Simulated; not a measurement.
## Settings compared: Ag₂HgPb₄

input.yaml:

```yaml
crystal:
  lattice:
    - [5.98141891, -0.01637202, -0.05337685]
    - [-0.01637202, 5.89981798, 0.0773533]
    - [-0.05337685, 0.0773533, 5.9835974]
  atoms:
    - { symbol: Hg, position: [0.981006, 0.978101, 0.979238] }
    - { symbol: Ag, position: [0.947254, 0.489065, 0.524705] }
    - { symbol: Ag, position: [0.48463, 0.983733, 0.511457] }
    - { symbol: Pb, position: [0.248909, 0.293381, 0.234353] }
    - { symbol: Pb, position: [0.248435, 0.743228, 0.760521] }
    - { symbol: Pb, position: [0.751713, 0.759011, 0.217693] }
    - { symbol: Pb, position: [0.730887, 0.258096, 0.754322] }
kpoints:
  mp_grid: { grid: [3, 3, 3], shift: [0.5, 0.0, 0.0] }
magnetization:
  spin_polarized: false
scf:
  occupations: { method: fermi_dirac }
hamiltonian:
  pseudopotentials: { kind: paw }
  xc: r2scan
basis:
  ecutwfc: 500
output:
  forces: true
  stress: true
  eigenvalues: true
```

Launch command:

```bash
dft run input.yaml --threads 1 --pin off --max-ram 2560MiB --backend cpu --events-out ev --progress --plain --runs-dir out
```

Origin of the cell: a known structure type with other elements, at an estimated volume, so it need not be a known compound.

The smearing width isn't typed, so it takes its default of 0.1 eV.

Output of this run (shortened):

```
Pseudopotentials: kind: paw
Pseudopotential: Hg, paw, valence charge 20, recommended cutoff 500 eV (meta_gga), Hg.paw
Pseudopotential: Ag, paw, valence charge 19, recommended cutoff 500 eV (meta_gga), Ag.paw
Pseudopotential: Pb, paw, valence charge 14, recommended cutoff 500 eV (meta_gga), Pb.paw
Functional definition: r2SCAN
  exchange = r2scan_x(k0 = k0, k1 = k1, a1 = a1)
  correlation = r2scan_c
Crystal: 7 atoms, lattice volume = 211.103 Å³
Basis set: ecut = 500 eV, 5363 PW (Γ), exchange–correlation on 180×180×180 points (64 copies of the dense FFT grid, shifted against one another)
Bands: 69, of which v1, the nominal top of the filled ones, is band 57 counted from 1 (56 counted from 0)
Symmetry: 1 space group operations
[… 11 lines left out …]
Initial density: superposition of atomic densities (neutral atoms: chi_scale 0, normalization atom), corrected by the library's trained network
Functional: x = r2scan, c = r2scan; τ floored in thin density (d = 2e-4 eV/Å³)
SCF iter   1: F=—  HF=-76712.569794 eV  Δρ=7.15e-3  dr2=9.95e-2  dr2_τ=4.64e-2  defer=22
SCF iter   2: F=—  HF=-76712.586063 eV  Δρ=5.13e-3  dr2=4.66e-2  dr2_τ=3.01e-3  defer=28
SCF iter   3: F=—  HF=-76712.573591 eV  Δρ=1.22e-3  dr2=3.77e-3  dr2_τ=2.21e-4  defer=28
SCF iter   4: F=—  HF=-76712.573137 eV  Δρ=4.10e-4  dr2=4.23e-4  dr2_τ=2.15e-5  defer=28
SCF iter   5: F=—  HF=-76712.573231 eV  Δρ=1.32e-4  dr2=5.93e-5  dr2_τ=3.60e-6  defer=28
SCF iter   6: F=—  HF=-76712.573158 eV  Δρ=7.13e-5  dr2=1.06e-5  dr2_τ=1.11e-6  defer=28
SCF iter   7: F=—  HF=-76712.573157 eV  Δρ=1.42e-5  dr2=3.90e-7  dr2_τ=2.83e-8  defer=28
SCF iter   8: F=—  HF=-76712.573157 eV  Δρ=7.46e-6  dr2=1.19e-7  dr2_τ=9.80e-9
SCF iter   9: F=-76712.573158 eV  HF=-76712.573158 eV  Δρ=1.90e-6  dr2=9.12e-9  dr2_τ=5.83e-10
SCF 1 converged in 9 iterations: F = -76712.573158 eV  dr2 = 9.12e-9
SCF converged after 9 iterations
Free energy (F): -76712.573158 eV
Harris-Foulkes:  -76712.573158 eV  (|F-HF|=5.09e-9)
Internal energy: -76712.432687 eV  (E = F + TS)
E sigma→0 (E₀):  -76712.502922 eV
Entropy (-TS):   -0.140470 eV (-20.067 meV/atom)
Fermi energy:    10.066418 eV
--- Per-component energies (eV) ---
  E_band       = -1583.206465
  E_kinetic    = 2833.673406
  E_local      = -15463.198149  (includes V_loc(G=0)·N_el)
  E_nonlocal   = 1635.395064
  E_hartree    = 6706.088782
  E_xc         = -1399.705826
  E_vxc        = -1401.486249  (∫ρ·V_xc dr)
  E_paw        = -59558.628936  (= ΣΔE_a)
  E_vpaw       = -2702.034004  (= ΣTr[D̂ρ^β])
  E_aug_tail   = 0.000571  (compensation charges beyond the density's cutoff)
  E_vtau       = 102.263166  (kinetic-family band-sum trace: ∫τ·v_τ [+ j·A + Jᵃ·Aᵃ] dr)
  E_ewald      = -11468.752060
  E_core_change = 2.694460  (= ΣΔE_core)
  E_smearing   = -0.140470  (= −TS)
  Σ components = -76712.573158   (vs F -76712.573158, Δ=0.00e0)
--- Forces (eV/Å), atoms counted from 1 ---
  atom   1  Hg     2.926131     3.222281    -1.184020
  atom   2  Ag     2.775198     2.358629    -2.624935
  atom   3  Ag     0.717670     0.651678    -1.584027
  atom   4  Pb     0.417563     0.489920    -0.138865
  atom   5  Pb     1.149068    -2.827010     0.147945
  atom   6  Pb    -4.078885    -3.203753     2.981506
  atom   7  Pb    -3.906744    -0.691740     2.402402
  max |Σ_I F_I| component: 6.86e-6 eV/Å
--- Stress (GPa, compression-positive) ---
       13.533493       4.707967      -8.259473
        4.707967      12.812009      -7.574400
       -8.259473      -7.574400      13.353883
  P = ⅓ Tr σ = 13.2331 GPa (132.331 kbar)
```

The same input was run again with these changes:

1. `scf.n_extra_bands` default → 32; `kpoints.mp_grid.grid` [3, 3, 3] → [2, 2, 2]
2. `crystal.symmetry` default → { detect: false }
3. `scf.convergence.dr2_threshold` default → -1.0e-06; `scf.max_iter` default → 60

```csv
run,end,SCF iterations,P (GPa),max force component (eV/Å),moment (μB),ΔE(σ→0) (meV/atom)
base,converged,9,13.23,4.079,–,0
1,converged,9,13.47,4.064,–,12.14
2,converged,9,13.23,4.079,–,0.00
3,input refused,0,–,–,–,–
```

Energies are compared only where functional, datasets, charge and starting cell are the same.

Not properties of the system: run 1 (too coarse or loose: `kpoints.mp_grid.grid` = [2, 2, 2]).

Caveats of the base run: no spin-orbit coupling, though heavy elements are present; the k mesh is coarse if the cell is a metal.

The base run ran for 24 s on 1 thread of AMD EPYC 9R45 96-Core Processor (Zen 5), on a shared host, peak memory 0.88 GiB, from the program's own first density.
